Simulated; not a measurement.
# Property card for NbCuN$_{2}$

NbCuN2:
```
CELL_PARAMETERS angstrom
      1.57249     0.90788     5.78161
     -1.57249     0.90788     5.78161
      0.00000    -1.81575     5.78161
ATOMIC_POSITIONS crystal
  Nb 0.50000 0.50000 0.50000
  Cu 0.00000 0.00000 0.00000
  N  0.10574 0.10574 0.10574
  N  0.89426 0.89426 0.89426
```

Space group R-3m (No. 166); conventional cell a = b = 3.1450 Å, c = 17.3448 Å, α = β = 90.00°, γ = 120.00°.

Method: plane-wave PAW r²SCAN. The cell and atoms are relaxed at this level. Other levels are named where they apply.

**Cell and energy**

- Volume per atom = 12.38 Å³
- Density = 6.19 g/cm³
- Formation energy from the elements (no fitted shifts) = -572 meV/atom

**Electronic structure**

- Band gap: 0.45 eV (indirect)
- Valence-band maximum: at T
- Conduction-band minimum: at L (3 equivalent valleys)
- Smallest direct gap on the standard path: 0.77 eV
- Electron effective mass: 0.15, 0.38, 1.1 mₑ (principal values)
- Electron effective mass with spin–orbit coupling: 0.15, 0.38, 1.1 mₑ (principal values)
- Hole effective mass with spin–orbit coupling: 0.21, 0.21, 0.55 mₑ (principal values)
- Gap with spin–orbit coupling: 0.41 eV

**Magnetism**

* **Magnetic order**: non-magnetic (starting moments vanished)

**Mechanics**

Bulk modulus (Birch–Murnaghan fit): 208 GPa
Pressure derivative B′: 4.1

**Charges**

Bader charges: Nb +2.48, Cu +0.59, N -1.53 e

The start of the workflow was typed in or built on a structure type; neither database checked (COD, Materials Project) lists it. Whether it is the stable phase at ambient conditions was not checked. The cell was relaxed with r²SCAN under the symmetry of its start; its stability against distortions is not shown here. The workflow began spin-polarised and lost its moments. The references are the lowest solids computed at this level, not always the standard phases (solids in place of the gases). Spin–orbit coupling is left out wherever it is not named.

Potentials: the earlier of the program's two PAW sets. The files were generated under PBE; for other functionals the program regenerates the frozen cores, and for LDA and PBEsol the local potential too.
